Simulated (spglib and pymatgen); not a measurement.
Space group Pm-3m (No. 221); a = b = c = 4.521 Å, α = β = γ = 90.00°

```json
[
 {"atom": "Cs", "site": "1a", "symmetry": "m-3m", "x": "0.0000", "y": "0.0000", "z": "0.0000"},
 {"atom": "Ca", "site": "1b", "symmetry": "m-3m", "x": "0.5000", "y": "0.5000", "z": "0.5000"},
 {"atom": "F", "site": "3c", "symmetry": "4/mm.m", "x": "0.0000", "y": "0.5000", "z": "0.5000"}
]
```

Task: Generate every atomic position in the conventional cell.

Result: 5 atoms, in fractional coordinates:

```json
[
 {"atom": "Cs", "x": "0.0000", "y": "0.0000", "z": "0.0000"},
 {"atom": "Ca", "x": "0.5000", "y": "0.5000", "z": "0.5000"},
 {"atom": "F", "x": "0.0000", "y": "0.5000", "z": "0.5000"},
 {"atom": "F", "x": "0.5000", "y": "0.0000", "z": "0.5000"},
 {"atom": "F", "x": "0.5000", "y": "0.5000", "z": "0.0000"}
]
```

Coordinates from mp-7104 of the Materials Project (computed, not measured). Worked out with spglib and pymatgen to 0.01 Å.
